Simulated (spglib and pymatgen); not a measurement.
SrIr2: cubic, a = 7.7110 Å, b = 7.7110 Å, c = 7.7110 Å, α = 90.00°, β = 90.00°, γ = 90.00°.

**Question.** Compute d for (0 3 -1) and (023) and their interplanar angle.

**Answer.** d(0 3 -1) = 2.438 Å, d(023) = 2.139 Å, angle between normals 74.7°; both lie in the zone [100].

**Question.** Compute d for (122) and (0 3 -2) and their interplanar angle.

**Answer.** d(122) = 2.570 Å, d(0 3 -2) = 2.139 Å, angle between normals 79.3°; both lie in the zone [-10 2 3].

**Question.** Give the spacings of the planes (233) and (-1 3 2) and the angle between them.

**Answer.** d(233) = 1.644 Å, d(-1 3 2) = 2.061 Å, angle between normals 42.2°; both lie in the zone [-3 -7 9].

Coordinates from mp-318 of the Materials Project (computed, not measured). Analysis: spglib and pymatgen, 0.01 Å.
